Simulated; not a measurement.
A plane-wave DFT run (scalar-relativistic PAW potentials unless the input names others): input and command.

```yaml
crystal:
  lattice:
    - [0.0, 3.9981021531, 3.9981021531]
    - [3.9981021531, 0.0, 3.9981021531]
    - [3.9981021531, 3.9981021531, 0.0]
  atoms:
    - { symbol: Sr, position: [0.25, 0.25, 0.25] }
    - { symbol: Ca, position: [0.75, 0.75, 0.75] }
    - { symbol: Zn, position: [0.0, 0.0, 0.0] }
    - { symbol: W, position: [0.5, 0.5, 0.5] }
    - { symbol: O, position: [0.74201031, 0.25798969, 0.25798969] }
    - { symbol: O, position: [0.25798969, 0.74201031, 0.74201031] }
    - { symbol: O, position: [0.74201031, 0.74201031, 0.25798969] }
    - { symbol: O, position: [0.25798969, 0.25798969, 0.74201031] }
    - { symbol: O, position: [0.25798969, 0.74201031, 0.25798969] }
    - { symbol: O, position: [0.74201031, 0.25798969, 0.74201031] }
basis:
  ecutwfc: 30
kpoints:
  mp_grid: { grid: [6, 6, 6] }
hamiltonian:
  xc: r2scan
scf:
  occupations: { method: gaussian, width: 0.02 }
  max_iter: 100
output:
  forces: true
  eigenvalues: true
  stress: true
```

```bash
dft run input.yaml --threads 2 --pin off --max-ram 3584MiB --backend cpu --events-out ev --progress --plain --runs-dir out
```

**Question.** What is wrong with this input?

**Answer.** The program refuses it, because of a cutoff far too low (basis.ecutwfc: 500 → 30). With the sound run's settings it is accepted.

Abridged log:
```
Error: inconsistent input (basis.ecutwfc, kpoints): the smallest per-k basis holds n_pw = 40 plane waves (k-point 12, counted from 0 among those solved) but the deck needs at least 42 band(s) per channel, and no run solves more bands than the smallest per-k basis has plane waves; raise basis.ecutwfc until the smallest per-k basis, which caps the automatic band count, holds at least 42 plane waves
```